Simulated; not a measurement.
CaF$_{2}$ (fluorite, space group No. 225), the unnamed program at the PBEsol level (PAW). The conduction-band minimum lies at Γ, with 1 equivalent valley. Second derivatives d²E/dk² of the lowest band at one valley (eV·Å²), along Cartesian directions:

```json
[
 {"direction": "[100]", "d²E/dk²": "13.93"},
 {"direction": "[010]", "d²E/dk²": "13.93"},
 {"direction": "[001]", "d²E/dk²": "13.93"},
 {"direction": "[110]", "d²E/dk²": "13.93"},
 {"direction": "[101]", "d²E/dk²": "13.93"},
 {"direction": "[011]", "d²E/dk²": "13.93"}
]
```

Question: Find the principal effective masses, the density-of-states mass and the conductivity mass.

Answer: Off-diagonal terms follow from H_xy = H[110] − (H_xx + H_yy)/2, and m*/mₑ = 7.620 eV·Å² over each eigenvalue: 0.55, 0.55, 0.55. One valley's DOS mass (m₁m₂m₃)^(1/3) = 0.55, conductivity mass 3/(Σ 1/mᵢ) = 0.55 mₑ.

Question: What effective density of states Nc follows at 300 K for parabolic valleys?

Answer: Nc = 2.509e19 × 1 × (0.55)^(3/2) ≈ 1.0e19 cm⁻³.

Space group Fm-3m (fluorite). The cell was relaxed with PBEsol under the symmetry of its start.

Potentials: the earlier of the program's two PAW sets. The files were generated under PBE; for other functionals the program regenerates the frozen cores, and for LDA and PBEsol the local potential too.

Edges and masses are those of Kohn–Sham bands, whose gap is no quasiparticle gap.
